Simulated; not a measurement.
CmRe, relaxed from a CuAu-type start to space group Pm-3m (read at 0.02 Å)

Computed with an electronic-structure code (plane waves, PAW, 420 eV cutoff): PBE+U (U_eff = 4 eV on Cm 5f), scalar-relativistic, collinear spin, Γ-centred 8×8×8 mesh, 0.05 eV Gaussian smearing. The datasets are the program's generated set soft_2.

```
Cm Re
1.0
     3.49794    0.00000    0.00000
     0.00000    3.49794    0.00000
     0.00000    0.00000    3.49065
Cm Re
1 1
Direct
  0.00000 0.00000 0.00000
  0.50000 0.50000 0.50000
```

This is a trial structure made by placing the elements on a prototype's sites, so it needn't be the stable form.

The geometry is fixed. Moments are started on Cm in several ways. q is the propagation vector of an order in a doubled cell, in units of this cell's reciprocal vectors; doubled cells take an equivalent mesh or are counted from a ferromagnetic run in the same cell, unless said otherwise. Energies count from the first row, the state in which the cell was relaxed.

The starts:
- ferromagnetic
- no spin polarisation
- antiparallel, q = (0, 0, 1/2)
- antiparallel, q = (0, 1/2, 0)
- antiparallel, q = (0, 1/2, 1/2)

Task: Which start ends lowest?

Result: Lowest: ferromagnetic.

```
                          start  largest typed moment (μB)  ΔE (meV/atom)  gap on the mesh (eV)  P (GPa)  final spin moments (μB)
                  ferromagnetic                      7.47*            0.0                 metal      0.0        Cm 6.79; Re -0.96
           no spin polarisation                       0.00         3083.1                 metal     -9.6                     none
  antiparallel, q = (0, 0, 1/2)                      7.00*           36.2                 metal     -0.5           Cm 6.83, -6.83
  antiparallel, q = (0, 1/2, 0)                      7.00*           36.2                 metal     -0.5           Cm 6.83, -6.83
antiparallel, q = (0, 1/2, 1/2)                      7.00*           35.5                 metal     -0.6           Cm 6.80, -6.80
```

A star marks runs that didn't start from the typed moments alone: they went on from the state of an earlier run.

The program noted a lower state or an instability beside: antiparallel, q = (0, 0, 1/2); antiparallel, q = (0, 1/2, 0); antiparallel, q = (0, 1/2, 1/2). The lower rows of the table may be what it saw.

The moments on the other atoms differ between rows, so the energies hold more than the order of the magnetic atoms.

The row without spin polarisation prices the pairing of the open shell's electrons, in one of several fillings that the shell can take under U, not a magnetic ordering energy.

Only orders that fit these small cells were tried, so the real crystal's order may be another.

With a Hubbard U or exact exchange the result depends on the state in which the open shell ends, and a lower one can't be excluded. Scalar-relativistic only: spin–orbit splittings of the heavy atoms' levels are missing. Site moments are of spin, integrated over atomic spheres.

Timing: 7 of the runs behind this (inputs of 2 to 4 atoms) took 16 to 56 s of wall time each (median 39 s), on 2 threads (processor not recorded). For example: PBE+U single point (5 runs, 2 to 4 atoms), 16 to 44 s each; PBE+U fixed-volume relaxation (2 atoms), 42 s. Launch command: `dft run input.yaml --threads 2 --pin off --max-ram 2662MiB --backend cpu --events-out ev --progress --plain --runs-dir out`. This isn't a like-for-like benchmark. The program was a development build.
